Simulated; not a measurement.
The relaxation started from an entry of Materials Project.

One stationary structure of Ti5SiSb2. Space group I4/mcm (No. 140). Calculation: r2SCAN (plane waves to 500 eV, PAW, scalar-relativistic).

```xyz
16
Lattice="-5.2049 5.2049 2.5498 5.2049 -5.2049 2.5498 5.2049 5.2049 -2.5498" Properties=species:S:1:pos:R:3 pbc="T T T"
Ti     0.0000     5.2049     1.2749
Ti     5.2049     0.0000     1.2749
Ti     0.7607     2.1728     0.0000
Ti     4.4442     3.0321     2.5498
Ti     8.2370     0.7607     0.0000
Ti    -3.0321     4.4442     2.5498
Ti     5.9655     3.0321     0.0000
Ti    -0.7607     2.1728     2.5498
Ti     3.0321     4.4442     0.0000
Ti     2.1728     0.7607     2.5498
Si     0.0000     0.0000     1.2749
Si     0.0000     0.0000     3.8248
Sb     1.7056     6.9105     0.0000
Sb     3.4993    -1.7056     2.5498
Sb     3.4993     1.7056     0.0000
Sb     1.7056     3.4993     2.5498
```

```json
{
 "volume_per_atom": "17.27 Å³",
 "band_gap": "zero (metallic)",
 "Density of states at the Fermi level": "about 0.79 states/eV/atom (0.05 eV Fermi–Dirac broadening, 8×8×8 k-mesh)",
 "shortest_distances": "Ti–Ti 2.55 Å; Si–Si 2.55 Å; Si–Ti 2.63 Å; Sb–Ti 2.73 Å",
 "k-mesh": "8×8×8"
}
```

Band energies at high-symmetry points (eV from the Fermi level; labels of this space group; no spin-orbit coupling), from −5 eV up to 1.7 eV:

```json
[
 {"point": "Γ", "energies": "-4.39 -4.20 -4.20 -3.91 -3.74 -3.50 -3.19 -3.19 -2.46 -2.46 -2.17 -2.17 -2.00 -1.61 -1.61 -1.42 -1.29 -1.08 -0.76 -0.73 -0.57 -0.57 -0.50 -0.31 0.03 0.17 0.17 0.72 0.72 1.13 1.17 1.51 1.62 1.62 1.66"},
 {"point": "X", "energies": "-4.61 -4.55 -4.26 -4.21 -4.16 -4.03 -3.53 -3.01 -2.88 -2.64 -2.63 -2.51 -2.15 -2.12 -1.62 -1.50 -1.42 -1.15 -0.90 -0.63 -0.60 -0.47 -0.44 -0.34 -0.06 0.00 0.08 0.25 0.66 0.71 0.86 0.97 1.15 1.34 1.46 1.47"},
 {"point": "M", "energies": "-4.88 -4.88 -4.70 -4.24 -4.13 -4.13 -3.97 -3.55 -3.36 -3.36 -2.58 -2.58 -2.30 -2.09 -2.09 -1.37 -1.37 -1.29 -1.00 -0.81 -0.74 -0.69 -0.69 -0.48 -0.45 0.10 0.25 0.38 0.38 0.48 0.67 0.67 0.71 1.10 1.12 1.19 1.19 1.46 1.56 1.56"},
 {"point": "Z", "energies": "-4.82 -4.40 -3.67 -3.67 -3.64 -3.64 -3.61 -3.23 -2.74 -2.74 -2.50 -2.50 -2.48 -2.26 -1.81 -0.92 -0.76 -0.76 -0.75 -0.72 -0.54 -0.54 -0.33 -0.09 -0.04 -0.04 0.00 0.00 0.43 1.09 1.09 1.14 1.27 1.46 1.46 1.52 1.55 1.55 1.71"},
 {"point": "Z0", "energies": "-4.82 -4.40 -3.67 -3.67 -3.64 -3.64 -3.61 -3.23 -2.74 -2.74 -2.50 -2.50 -2.48 -2.26 -1.81 -0.92 -0.76 -0.76 -0.75 -0.72 -0.54 -0.54 -0.33 -0.09 -0.04 -0.04 0.00 0.00 0.43 1.09 1.09 1.14 1.27 1.46 1.46 1.52 1.55 1.55 1.71"},
 {"point": "P", "energies": "-4.70 -4.70 -3.71 -3.71 -3.33 -3.33 -2.76 -2.76 -2.65 -2.65 -2.63 -2.63 -1.52 -1.52 -1.05 -1.05 -0.90 -0.90 -0.72 -0.72 -0.70 -0.70 0.38 0.38 0.45 0.45 0.50 0.50 0.83 0.83 0.93 0.93 1.12 1.12 1.42 1.42 1.66 1.66"},
 {"point": "N", "energies": "-4.41 -4.41 -3.75 -3.75 -3.29 -3.29 -2.93 -2.93 -2.80 -2.80 -2.44 -2.44 -1.45 -1.45 -1.21 -1.21 -0.92 -0.92 -0.69 -0.69 -0.58 -0.58 0.07 0.07 0.45 0.45 0.59 0.59 0.70 0.70 1.16 1.16 1.39 1.39 1.46 1.46 1.69 1.69"}
]
```

The calculation was run without spin polarisation, so magnetic states were not tried.

The run could not lose the symmetry of its start.
